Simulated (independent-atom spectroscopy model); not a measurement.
Computed as the mass-weighted sum of elemental attenuation coefficients from the Elam tables. Densities come from database cells, mostly DFT-relaxed, and some compounds are hypothetical. Photon energy 511 keV.

**Question.** Which material comes closest to a target of 12 for narrow-beam half-value layer (mm)?
A. ScGePt (9.946 g/cm³)
B. Lu₂PbSe₄ (7.661 g/cm³)
C. Tb₂Si₃ (6.651 g/cm³)
D. TbSi₂Pt₂ (11.806 g/cm³)
E. Y₁₁In₉Ni₄ (6.567 g/cm³)
F. Rb₂H₄Pt (4.256 g/cm³)

**Answer.** E. The values are TbSi₂Pt₂ 4.48; ScGePt 5.76; Lu₂PbSe₄ 7.74; Tb₂Si₃ 9.64; Y₁₁In₉Ni₄ 11.9; Rb₂H₄Pt 14.0.
